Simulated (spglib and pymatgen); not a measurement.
# LaC$_{2}$: a form to analyse

This cell was written in a non-standard basis with a shifted origin.

```cif
data_C2La
_chemical_formula_sum 'C2 La1'
_space_group_name_H-M_alt 'P 1'
_space_group_IT_number 1
_cell_length_a 4.31205
_cell_length_b 4.31205
_cell_length_c 4.31205
_cell_angle_alpha 125.475
_cell_angle_beta 80.752
_cell_angle_gamma 125.475
loop_
_space_group_symop_operation_xyz
  'x, y, z'
loop_
_atom_site_label
_atom_site_type_symbol
_atom_site_fract_x
_atom_site_fract_y
_atom_site_fract_z
_atom_site_occupancy
C1 C 0.39344 0.65822 0.38845 1
C2 C 0.58972 0.65822 0.58473 1
La1 La 0.99158 0.65822 0.98659 1
```

Question: Determine the space group and list the independent atoms.

Answer: Tetragonal, point group 4/mmm, Pearson symbol tI6; the primitive cell holds 3 atoms. Sites, in one of the equivalent choices of origin:

Space group I4/mmm (No. 139); a = 3.9504 Å, b = 3.9504 Å, c = 6.5699 Å, α = 90.00°, β = 90.00°, γ = 90.00°

```
atom  site  symmetry       x       y       z
----  ----  --------  ------  ------  ------
La      2a     4/mmm  0.0000  0.0000  0.0000
C       4e       4mm  0.0000  0.0000  0.4019
```

Structure: Materials Project mp-2367, relaxed with DFT. Analysis: spglib and pymatgen, 0.01 Å.
